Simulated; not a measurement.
VN (rock salt)

```
VN
1.0
    0.00000     2.05840     2.05840
    2.05840     0.00000     2.05840
    2.05840     2.05840     0.00000
N V
1 1
Direct
  0.00000   0.00000   0.00000
  0.50000   0.50000   0.50000
```

In each cell atom 1 (N, nearest neighbour V at 2.058 Å; its periodic images, 2.9 Å or more away, move with it) moves by s·(-1.000, 0.000, 0.000) (towards the nearest neighbour), the rest being held.

The numbers are results of PBE (plane waves to 420 eV, PAW, scalar-relativistic), not measurements. k mesh 16×16×16 (Γ-centred), Fermi-Dirac smearing 0.05 eV. E stands for the smeared free energy. Left out: 2 of 11 points, with atoms too close for the PAW data. With partly filled bands, energies and forces of such displacements shift with the k mesh and the smearing. VN is run without spin polarisation. VN was relaxed with its symmetry unable to fall. The zero of ΔE is the undisplaced structure.

Successive frames, forces in eV/Å:

```json
[
 {"frame": "s = -0.082 Å", "ΔE (meV/cell)": "18", "F on N1": "(-0.462, 0.000, 0.000)", "F on V2": "(0.462, 0.000, 0.000)"},
 {"frame": "s = 0.000 Å", "ΔE (meV/cell)": "0", "F on N1": "(0.000, 0.000, 0.000)", "F on V2": "(0.000, 0.000, 0.000)"},
 {"frame": "s = 0.082 Å", "ΔE (meV/cell)": "18", "F on N1": "(0.462, 0.000, 0.000)", "F on V2": "(-0.462, 0.000, 0.000)"},
 {"frame": "s = 0.164 Å", "ΔE (meV/cell)": "82", "F on N1": "(1.138, 0.000, 0.000)", "F on V2": "(-1.138, 0.000, 0.000)"}
]
```

Question: What are the energy and the forces in the next frame, s = 0.246 Å?

Answer: ΔE (meV/cell) = 213.

| atom | Fx | Fy | Fz |
|---|---|---|---|
| N1 | 2.093 | 0.000 | 0.000 |
| V2 | -2.093 | 0.000 | 0.000 |

(A displaced cell: forces are minus the slopes of the energy, force constants its curvatures, and phonons follow from these.)
